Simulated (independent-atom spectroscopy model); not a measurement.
Peak areas are calculated for a homogeneous solid (computed cross sections, dipole angular factors, TPP-2M paths, tabulated binding energies of the elements, no chemical shifts). The TPP-2M gap parameter is set to 0, which shortens the paths if the solid is an insulator. At this photon energy non-dipole terms are ignored and TPP-2M is extrapolated. Listed are full shells bound by more than 14 eV, with kinetic energy above 150 eV and area above 1 % of the strongest (a doublet is listed only if both partners pass the cuts on binding and kinetic energy, and then whole if its stronger partner passes 1 %); Auger lines and the 2s levels of N, O and F are left out, and shallow levels are bands in real solids. Conditions: photon energy 5414.7 eV, 60° between source and analyser; density 3.196 g/cm³.

Question: Which composition gives this spectrum?

```
binding energy (eV)  relative intensity
               34.8                 1.9
               54.6                 1.4
               55.5                 1.0
              160.7                12.9
              166.5                 7.0
              229.6                14.4
              294.6                 4.7
              297.3                 2.4
              378.6                15.2
              532.0                29.6
             1433.9                79.5
             1474.3                42.8
             1652.0                68.6
             3608.4               100.0
```

In this model the signal per atom, relative to the largest, is 1.00 for the peak at 3608.4, 0.795 for the peak at 1433.9, 0.0846 for the peak at 532.0.

A. K₂SeO₄
B. K₂Se₂O₇
C. K₃Se₂O₈
D. K₂Se₂O₃

Answer: B. Assignments: 34.8 K 3s, 54.6 Se 3d5/2, 55.5 Se 3d3/2, 160.7 Se 3p3/2, 166.5 Se 3p1/2, 229.6 Se 3s, 294.6 K 2p3/2, 297.3 K 2p1/2, 378.6 K 2s, 532.0 O 1s, 1433.9 Se 2p3/2, 1474.3 Se 2p1/2, 1652.0 Se 2s, 3608.4 K 1s. Intensity over signal per atom gives K 100.0/1.00 ≈ 100, Se 79.5/0.795 ≈ 100, O 29.6/0.0846 ≈ 350, in the ratio 2 : 2 : 7.
